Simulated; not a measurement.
Values for one crystal, relaxed and computed with PBEsol (plane waves, PAW); other levels are named.

```yaml
volume_per_atom: 6.67 Å³
band_gap: 1.08 eV (indirect)
Poisson's ratio: 0.08
Young's modulus: 514 GPa
Electronic dielectric constant ε∞ (DFPT): 6.98
mechanical_stability: stable (all eigenvalues of C positive)
electron_effective_mass: 0.23, 0.23, 0.70 mₑ (principal values)
```

**Question.** Which compound is it?
(A) BeSnN2, R-3m (Sn on 3b, Be on 3a, N on 6c)
(B) SnC, wurtzite
(C) BeS, NiAs type
(D) Be2C, fluorite or antifluorite type

**Answer.** D, Be2C, fluorite or antifluorite type

Space group Fm-3m (fluorite or antifluorite type). The PBEsol relaxation kept the symmetry of its start.

Potentials: the earlier of the program's two PAW sets. The files were generated under PBE; for other functionals the program regenerates the frozen cores, and for LDA and PBEsol the local potential too.
